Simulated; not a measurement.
Question: Each is relaxed and computed with LDA (plane waves, PAW). Which is the only one with a gap?
A. SiB2Mo5, I4/mcm (Mo on 16l, Mo on 4c, B on 8h, Si on 4a)
B. Mo3P, I-42m (Mo on 8i, Mo on 8i, Mo on 8g, P on 8f)
C. Te2Mo, P6_3/mmc (Mo on 2c, Te on 4f)
D. AlP, P6_3/mmc (Al on 2c, P on 2d)

Answer: C, Te2Mo, P6_3/mmc (Mo on 2c, Te on 4f). Te2Mo: gap 0.64 eV (indirect); AlP: metal; Mo3P: metal; SiB2Mo5: metal. Constructed cells (a structure type filled with these elements, in neither database checked): AlP, P6_3/mmc (Al on 2c, P on 2d). Not the usual ambient phase: AlP, P6_3/mmc (Al on 2c, P on 2d). Standing as an ambient phase not checked: Mo3P, I-42m (Mo on 8i, Mo on 8i, Mo on 8g, P on 8f); SiB2Mo5, I4/mcm (Mo on 16l, Mo on 4c, B on 8h, Si on 4a). Weakly bound layers, chains or molecules computed without a dispersion correction, so cells and soft constants are ill determined: Te2Mo, P6_3/mmc (Mo on 2c, Te on 4f); AlP, P6_3/mmc (Al on 2c, P on 2d). Unstable at this level: AlP, P6_3/mmc (Al on 2c, P on 2d). All cells were relaxed under the symmetry of their starts (and spin orders); stability against distortions was not tested throughout. Rows with no word on spin ran without spin polarisation. Spin–orbit coupling is left out wherever it is not named.

Potentials: the later of the program's two PAW sets.
